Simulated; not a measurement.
A relaxation computed with an electronic-structure code, from input to last step.

```yaml
crystal:
  lattice:
    - [3.0692931135, -3.155556123, 0.0]
    - [3.0692931135, 3.155556123, 0.0]
    - [0.0, 0.0, 8.5317226515]
  atoms:
    - { symbol: Ca, position: [0.7405954051, 0.2594045949, 0.0] }
    - { symbol: Ca, position: [0.2594045949, 0.7405954051, 0.0] }
    - { symbol: Tl, position: [0.0, 0.0, 0.75] }
    - { symbol: Tl, position: [0.0, 0.0, 0.25] }
    - { symbol: "N", position: [0.5, 0.0, 0.75] }
    - { symbol: "N", position: [0.0, 0.5, 0.25] }
basis:
  ecutwfc: 420
kpoints:
  mp_grid: { grid: [4, 4, 2] }
hamiltonian:
  xc: pbe
scf:
  occupations: { method: gaussian, width: 0.1 }
  lower_state_search: "off"
output:
  forces: true
  stress: true
  eigenvalues: true
relax:
  adjacent_minimum: "off"
  f_tol: 0.04
  max_steps: 70
  cell: { stress_tol: 0.4 }
```

```bash
dft run input.yaml --threads 1 --pin off --max-ram 2560MiB --backend cpu --events-out ev --progress --plain --runs-dir out
```

Computed with an electronic-structure code, DFT PBE, scalar-relativistic, plane waves, PAW.

Of 9 frames 9 are shown, positions in Å and forces in eV/Å; the SCF threshold varies from step to step. Steps run on the plane waves of an earlier cell, with a Pulay correction in the pressure. The basis is chosen afresh for the last frame, the zero of the energies, and at times for earlier ones too; energy and pressure can step there, also at an unchanged geometry. Here that happened at step 9 (-5 meV/atom, 0.2 GPa); frames between the last choice of the basis and such a step carry an error that grows, as the cell changes, to that size.

```xyz
6
Lattice="3.0693 -3.1556 0.0000 3.0693 3.1556 0.0000 0.0000 0.0000 8.5317" Properties=species:S:1:pos:R:3:forces:R:3 pbc="T T T" step=1 free_energy_over_end_meV_per_atom=773.91 pressure_GPa=8.00
Ca    3.0693   -1.5184    0.0000    0.0000    2.6476    0.0000
Ca    3.0693    1.5184    0.0000    0.0000   -2.6476    0.0000
Tl    0.0000    0.0000    6.3988    0.0000    0.0000   -3.5883
Tl    0.0000    0.0000    2.1329    0.0000    0.0000    3.5883
N     1.5346   -1.5778    6.3988    0.0000    0.0000    2.0841
N     1.5346    1.5778    2.1329    0.0000    0.0000   -2.0841
6
Lattice="3.0861 -3.2648 0.0000 3.0861 3.2648 0.0000 0.0000 0.0000 8.5810" Properties=species:S:1:pos:R:3:forces:R:3 pbc="T T T" step=2 free_energy_over_end_meV_per_atom=411.97 pressure_GPa=1.98
Ca    3.0861   -1.4000    0.0000    0.0000   -0.3155    0.0000
Ca    3.0861    1.4000    0.0000    0.0000    0.3155    0.0000
Tl    0.0000    0.0000    6.2395    0.0000    0.0000   -1.4215
Tl    0.0000    0.0000    2.3415    0.0000    0.0000    1.4215
N     1.5430   -1.6324    6.5725    0.0000    0.0000    1.7988
N     1.5430    1.6324    2.0086    0.0000    0.0000   -1.7988
6
Lattice="3.0786 -3.3136 0.0000 3.0786 3.3136 0.0000 0.0000 0.0000 8.4400" Properties=species:S:1:pos:R:3:forces:R:3 pbc="T T T" step=3 free_energy_over_end_meV_per_atom=227.98 pressure_GPa=2.06
Ca    3.0786   -1.4240    0.0000    0.0000   -0.3194    0.0000
Ca    3.0786    1.4240    0.0000    0.0000    0.3194    0.0000
Tl    0.0000    0.0000    6.0318    0.0000    0.0000   -1.7589
Tl    0.0000    0.0000    2.4082    0.0000    0.0000    1.7589
N     1.5393   -1.6568    6.6594    0.0000    0.0000    1.3775
N     1.5393    1.6568    1.7806    0.0000    0.0000   -1.3775
6
Lattice="3.0946 -3.3362 0.0000 3.0946 3.3362 0.0000 0.0000 0.0000 8.3385" Properties=species:S:1:pos:R:3:forces:R:3 pbc="T T T" step=4 free_energy_over_end_meV_per_atom=72.28 pressure_GPa=2.08
Ca    3.0946   -1.4622    0.0000    0.0000   -0.3259    0.0000
Ca    3.0946    1.4622    0.0000    0.0000    0.3259    0.0000
Tl    0.0000    0.0000    5.7687    0.0000    0.0000   -0.9576
Tl    0.0000    0.0000    2.5698    0.0000    0.0000    0.9576
N     1.5473   -1.6681    6.7378    0.0000    0.0000    0.2723
N     1.5473    1.6681    1.6006    0.0000    0.0000   -0.2723
6
Lattice="3.2481 -3.2596 0.0000 3.2481 3.2596 0.0000 0.0000 0.0000 8.5608" Properties=species:S:1:pos:R:3:forces:R:3 pbc="T T T" step=5 free_energy_over_end_meV_per_atom=20.11 pressure_GPa=0.41
Ca    3.2481   -1.5021    0.0000    0.0000   -0.2592    0.0000
Ca    3.2481    1.5021    0.0000    0.0000    0.2592    0.0000
Tl    0.0000    0.0000    5.8442    0.0000    0.0000   -0.3436
Tl    0.0000    0.0000    2.7165    0.0000    0.0000    0.3436
N     1.6240   -1.6298    7.0118    0.0000    0.0000    0.2532
N     1.6240    1.6298    1.5490    0.0000    0.0000   -0.2532
6
Lattice="3.2630 -3.1335 0.0000 3.2630 3.1335 0.0000 0.0000 0.0000 8.9873" Properties=species:S:1:pos:R:3:forces:R:3 pbc="T T T" step=6 free_energy_over_end_meV_per_atom=8.94 pressure_GPa=-0.03
Ca    3.2630   -1.5484    0.0000    0.0000    0.1803    0.0000
Ca    3.2630    1.5484    0.0000    0.0000   -0.1803    0.0000
Tl    0.0000    0.0000    6.0510    0.0000    0.0000    0.2703
Tl    0.0000    0.0000    2.9363    0.0000    0.0000   -0.2703
N     1.6315   -1.5667    7.4487    0.0000    0.0000    0.1221
N     1.6315    1.5667    1.5387    0.0000    0.0000   -0.1221
6
Lattice="3.3404 -3.1263 0.0000 3.3404 3.1263 0.0000 0.0000 0.0000 8.9236" Properties=species:S:1:pos:R:3:forces:R:3 pbc="T T T" step=7 free_energy_over_end_meV_per_atom=6.62 pressure_GPa=0.03
Ca    3.3404   -1.5067    0.0000    0.0000   -0.0114    0.0000
Ca    3.3404    1.5067    0.0000    0.0000    0.0114    0.0000
Tl    0.0000    0.0000    6.0619    0.0000    0.0000   -0.0381
Tl    0.0000    0.0000    2.8616    0.0000    0.0000    0.0381
N     1.6702   -1.5632    7.4487    0.0000    0.0000   -0.0438
N     1.6702    1.5632    1.4748    0.0000    0.0000    0.0438
6
Lattice="3.3022 -3.1369 0.0000 3.3022 3.1369 0.0000 0.0000 0.0000 8.9782" Properties=species:S:1:pos:R:3:forces:R:3 pbc="T T T" step=8 free_energy_over_end_meV_per_atom=5.15 pressure_GPa=0.03
Ca    3.3022   -1.5175    0.0000    0.0000    0.0103    0.0000
Ca    3.3022    1.5175    0.0000    0.0000   -0.0103    0.0000
Tl    0.0000    0.0000    6.0897    0.0000    0.0000    0.0190
Tl    0.0000    0.0000    2.8885    0.0000    0.0000   -0.0190
N     1.6511   -1.5684    7.4774    0.0000    0.0000    0.0140
N     1.6511    1.5684    1.5008    0.0000    0.0000   -0.0140
6
Lattice="3.3022 -3.1369 0.0000 3.3022 3.1369 0.0000 0.0000 0.0000 8.9782" Properties=species:S:1:pos:R:3:forces:R:3 pbc="T T T" step=9 free_energy_over_end_meV_per_atom=0.00 pressure_GPa=0.22
Ca    3.3022   -1.5175    0.0000    0.0000    0.0099    0.0000
Ca    3.3022    1.5175    0.0000    0.0000   -0.0099    0.0000
Tl    0.0000    0.0000    6.0897    0.0000    0.0000    0.0180
Tl    0.0000    0.0000    2.8885    0.0000    0.0000   -0.0180
N     1.6511   -1.5684    7.4774    0.0000    0.0000    0.0154
N     1.6511    1.5684    1.5008    0.0000    0.0000   -0.0154
```

The start is a random arrangement. At the end the space group is C222 (tolerance 0.05 Å).

It took 77 s on 1 thread of Arm Neoverse V1 (shared host), peak memory 0.4 GiB.

The k mesh is coarse. Spin–orbit coupling is left out, which can shift energies with elements as heavy as these. The cell holds layers, and where no dispersion correction was added their binding is poorly described.